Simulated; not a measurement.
**MoP (WC type, space group P-6m2): frozen-phonon scan**

Relaxed MoP (WC type, space group P-6m2):

```yaml
crystal:
  lattice:
    - [3.24080, 0.00000, 0.00000]
    - [-1.62040, 2.80662, 0.00000]
    - [0.00000, 0.00000, 3.19537]
  atoms:
    - { symbol: Mo, position: [0.00000, 0.00000, 0.00000] }
    - { symbol: P, position: [0.66667, 0.33333, 0.50000] }
```

A phonon eigenvector at Γ is frozen into this cell: atom i moves by Q times the vector below, so Q is the largest atomic displacement, in Å. The cell is held.

| atom | x | y | z |
|---|---|---|---|
| Mo1 | 0.000 | 0.000 | 0.323 |
| P2 | 0.000 | 0.000 | -1.000 |

Calculation: PBE (plane waves to 420 eV, PAW, scalar-relativistic). k mesh 16×16×15 (Γ-centred), Fermi-Dirac smearing 0.05 eV. E stands for the smeared free energy. Compression counts positive. With partly filled bands, energies and forces of such displacements shift with the k mesh and the smearing. MoP is run without spin polarisation. MoP was relaxed with its symmetry unable to fall. The zero of ΔE is the undisplaced structure.

```tsv
Q (Å)	ΔE (meV/cell)	−dE/dQ from forces (eV/Å)	P (GPa)
-0.180	363	3.942	7.1
-0.150	254	3.323	4.9
-0.120	164	2.694	3.2
-0.090	93	2.041	1.8
-0.060	41	1.372	0.8
-0.030	10	0.690	0.2
0.000	0	0.000	0.0
0.030	10	-0.690	0.2
0.060	41	-1.372	0.8
0.090	93	-2.041	1.8
0.120	164	-2.694	3.2
0.150	254	-3.323	4.9
0.180	363	-3.942	7.1
```

Derived quantities:

* **Energy at Q = 0.180 Å**: 363 meV/cell
* **Space group of the distorted cell**: P3m1 (No. 156), lowered from P-6m2
* **Symmetry of the curve**: even: the same for both signs
* **Shape of the curve**: a single well with its minimum at or next to zero displacement
* **Harmonic wavenumber from the curvature (finite differences)**: 391 cm⁻¹
* **Wavenumber by perturbation theory (DFPT, on another k mesh)**: 392 cm⁻¹

(A displaced cell: forces are minus the slopes of the energy, force constants its curvatures, and phonons follow from these.)
